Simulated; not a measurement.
YNbN₃:
```
CELL_PARAMETERS angstrom
      4.01089     0.00000     0.00000
      0.00000     4.01089     0.00000
      0.00000     0.00000     4.01089
ATOMIC_POSITIONS crystal
  Y  0.00000 0.00000 0.00000
  Nb 0.50000 0.50000 0.50000
  N  0.50000 0.50000 0.00000
  N  0.50000 0.00000 0.50000
  N  0.00000 0.50000 0.50000
```

Relaxed with PBEsol. Special points in fractions of this cell's reciprocal vectors: Γ (0.000, 0.000, 0.000); X (0.000, 0.500, 0.000); M (0.500, 0.500, 0.000); R (0.500, 0.500, 0.500).

List the band energies nearest the Fermi level at these points for DFT-PBEsol with PAW potentials.

In eV from the Fermi level; about four levels below and three above (degenerate sets whole), none deeper than 8.9 eV; points with the same levels are listed once.

```tsv
k	below	above
Γ	-2.48 -2.48 -2.48 -0.85 -0.85 -0.85	0.53 0.53 0.53
X	-2.74 -2.66 -2.66 -2.48	0.23 0.23 1.11
M	-3.65 -3.65 -1.73 -1.73 -0.43	0.49 3.33 4.24
R	-5.00 -5.00 -5.00 -4.83 -4.83 -4.34	0.80 0.80 0.80
```

Space group Pm-3m (cubic perovskite). The start of the workflow was typed in or built on a structure type; neither database checked (COD, Materials Project) lists it. Its standing as an ambient phase is unchecked. Symmetry was held in the PBEsol relaxation. At this level the phase is dynamically unstable (imaginary phonons). The workflow began spin-polarised and lost its moments. Scalar-relativistic: spin–orbit coupling is off unless named, which matters more the heavier the elements.

Potentials: the earlier of the program's two PAW sets. The files were generated under PBE; for other functionals the program regenerates the frozen cores, and for LDA and PBEsol the local potential too.
